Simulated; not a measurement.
SnS:
```
CELL_PARAMETERS angstrom
     11.41056     0.00000     0.00000
      0.00000     3.95954     0.00000
      0.00000     0.00000     4.52712
ATOMIC_POSITIONS crystal
  Sn 0.62256 0.25000 0.36117
  Sn 0.37744 0.75000 0.63883
  Sn 0.87744 0.75000 0.86117
  Sn 0.12256 0.25000 0.13883
  S  0.34804 0.25000 0.01773
  S  0.65196 0.75000 0.98227
  S  0.15196 0.75000 0.51773
  S  0.84804 0.25000 0.48227
```

Relaxed with r²SCAN+D4. Special points in fractions of this cell's reciprocal vectors: Γ (0.000, 0.000, 0.000); X (0.500, 0.000, 0.000); S (0.500, 0.500, 0.000); Y (0.000, 0.500, 0.000); Z (0.000, 0.000, 0.500); U (0.500, 0.000, 0.500); R (0.500, 0.500, 0.500); T (0.000, 0.500, 0.500).

Problem. List the band energies nearest the valence-band maximum at these points for DFT-r²SCAN+D4 with PAW potentials.

Solution. In eV from the valence-band maximum; about four levels below and three above (degenerate sets whole), none deeper than 8.9 eV; points with the same levels are listed once.

| k | below | above |
|---|---|---|
| Γ | -1.98 -1.05 -0.86 -0.38 | 1.40 3.01 3.12 |
| X | -2.14 -2.14 -2.14 -2.14 -0.56 -0.56 | 2.77 2.77 2.93 2.93 |
| S | -1.19 -1.19 -1.19 -1.19 | 1.92 1.92 1.92 1.92 |
| Y | -1.16 -1.16 -0.98 -0.98 | 1.68 1.68 1.80 1.80 |
| Z | -0.99 -0.99 -0.05 -0.05 | 1.88 1.88 2.37 2.37 |
| U | -0.86 -0.86 -0.05 -0.05 | 1.89 1.89 2.34 2.34 |
| R | -1.56 -1.56 -1.56 -1.56 | 3.03 3.03 3.03 3.03 |
| T | -2.23 -2.23 -1.31 -1.31 | 3.12 3.12 3.24 3.24 |

Space group Pnma. Symmetry was held in the r²SCAN+D4 relaxation; of distortions, only those at the zone centre were tested. Scalar-relativistic: spin–orbit coupling is off unless named, which matters more the heavier the elements.

Potentials: the earlier of the program's two PAW sets.
